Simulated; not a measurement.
RaSe in the CsCl-type structure

Level of theory: DFT, r²SCAN, scalar-relativistic, no spin polarisation; plane waves to 600 eV with PAW datasets, Γ-centred 6×6×6 mesh, 0.05 eV Gaussian smearing. The datasets are the program's generated set soft_2.

```
CELL_PARAMETERS angstrom
4.08385 0.00000 0.00000
0.00000 4.08385 0.00000
0.00000 0.00000 4.08385
ATOMIC_POSITIONS crystal
Ra 0.00000 0.00000 0.00000
Se 0.50000 0.50000 0.50000
```

This is a trial structure: the heavier alkaline earths' oxides and chalcogenides take the rock-salt structure.

Elastic constants come from the stress of slightly strained cells with relaxed atoms, in GPa, Voigt order xx, yy, zz, yz, xz, xy in the Cartesian frame of the vectors above.

```
99.5 10.0 10.0  0.0  0.0  0.0
10.0 99.5 10.0  0.0  0.0  0.0
10.0 10.0 99.5  0.0  0.0  0.0
 0.0  0.0  0.0 12.0  0.0  0.0
 0.0  0.0  0.0  0.0 12.0  0.0
 0.0  0.0  0.0  0.0  0.0 12.0
```

Q: Work out the Voigt, Reuss and Hill moduli.

A: Voigt: K = (C11 + C22 + C33 + 2(C12 + C13 + C23))/9 = 40 GPa, G = (C11 + C22 + C33 − C12 − C13 − C23 + 3(C44 + C55 + C66))/15 = 25 GPa. Reuss, from the compliances S = C⁻¹: K = 40 GPa, G = 17.0 GPa. Hill means: K = 40 GPa, G = 21 GPa.

Q: And Young's modulus, Poisson's ratio, Pugh's ratio and the anisotropy?

A: E = 9KG/(3K + G) = 54 GPa, ν = (3K − 2G)/(6K + 2G) = 0.28, K/G = 1.89 (over the 1.75 that Pugh's rule, made for metals, takes as the line between brittle and ductile), universal anisotropy index 5G_V/G_R + K_V/K_R − 6 = 2.4. The eigenvalues of C are 12.0, 12.0, 12.0, 90, 90, 120 GPa, all positive.

Q: What sound velocities and Debye temperature follow for a polycrystal?

A: With a density of 7.435 g/cm³ (mean mass 152.5 u, 34.06 Å³/atom), K = 39.8 and G = 21.02 GPa from the unrounded constants, v_l = √((K + 4G/3)/ρ) = 3020 m/s and v_t = √(G/ρ) = 1680 m/s. The mean [(1/v_l³ + 2/v_t³)/3]^(−1/3) is 1870 m/s, and θ_D = (ħ/k_B)(6π²/V)^(1/3) v_m ≈ 170 K, with V the volume an atom. This is the low-temperature, elastic estimate.

For a cubic crystal three numbers say it all: C11 = 99.5, C12 = 10.0, C44 = 12.0 GPa. K = (C11 + 2C12)/3 = 39.8 GPa. The two shear moduli are C44 and C′ = (C11 − C12)/2 = 44.8 GPa, so Zener's ratio C44/C′ is 0.27: the crystal is stiffest along ⟨100⟩ and softest along ⟨111⟩. The Cauchy pressure C12 − C44 is -2.0 GPa; pair forces would make it zero if every atom sat on a centre of inversion, as here.

The equation of state, an independent route, gives B0 = 40 GPa, against 40 GPa here.

Cost: 32 s on 2 threads of Arm Neoverse V2, on a shared host, peak memory 0.82 GiB.

For elements this heavy, spin–orbit coupling would shift levels and gaps; it isn't included here.
